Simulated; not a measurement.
ThSi2 in the AlB2-type structure

Level of theory: DFT, PBEsol, scalar-relativistic, no spin polarisation; plane waves to 420 eV with PAW datasets, Γ-centred 10×10×8 mesh, 0.05 eV Gaussian smearing. The datasets are the program's generated set soft_2.

```
Th Si
1.0
     4.09100    0.00000    0.00000
    -2.04550    3.54291    0.00000
     0.00000    0.00000    4.11859
Th Si
1 2
Cartesian
  0.0000 0.0000 0.0000
  0.0000 2.3619 2.0593
  2.0455 1.1810 2.0593
```

The start was a prototype's sites filled with these elements; the Crystallography Open Database holds the compound in this structure.

Cell and atoms are those of this level's equilibrium.

The cell has space group P6/mmm (read at 0.01 Å). In it the stress is -0.03, -0.03, 0.06, 0.00, 0.00, 0.00 GPa, so the shape isn't fully relaxed, and the largest force component 0.000 eV/Å. Each change below starts from this cell, without further relaxation. Stress is in GPa, positive in compression, in the order xx, yy, zz, yz, xz, xy; energies are counted from the cell above and are free energies with the smearing's entropy, which match forces and stress in a metal.

Task: What happens when atom 1 (Th) is moved by 0.08 Å along y?

Result: The energy changes by 17.0 meV per cell, and the force on it along the shift is -0.425 eV/Å (−F/u = 5.31 eV/Å²). Stress: 0.05, 0.15, 0.33, 0.00, 0.00, 0.00.
```tsv
atom	Fx (eV/Å)	Fy	Fz
Th1	0.000	-0.425	0.000
Si2	0.000	0.235	0.000
Si3	0.000	0.190	0.000
```
In a harmonic crystal the energy would rise by −½F·u = ½ × 5.31 × 0.08² eV = 17.0 meV, which matches.

Task: What stress follows from an engineering strain of -2 % in yy, atoms carried along?

Result: 1.86, 4.15, 1.74, 0.00, 0.00, 0.00 GPa; the energy changes by 14.8 meV per cell.
```tsv
atom	Fx (eV/Å)	Fy	Fz
Th1	0.000	0.000	0.000
Si2	0.000	-0.105	0.000
Si3	0.000	0.105	0.000
```
The change of the stress over the strain gives a clamped-atom stiffness of about 209 GPa for this component, a secant value that lies under the elastic constant in tension and over it in compression, by several per cent for each per cent of strain.
In a harmonic crystal the energy would rise by V(½Cε² − σ₀ε), with σ₀ the stress of the unstrained cell, = 15.3 meV, close to the run's value; the rest has the sign of the anharmonic part, which a secant stiffness overstates.

Scalar-relativistic only: spin–orbit splittings of the heavy atoms' levels are missing.

Run times: 3 timed runs behind this (PBEsol single point; inputs of 3 atoms) took 4.1 to 8.1 s of wall time each, on 4 threads (processor not recorded). The program was a development build.
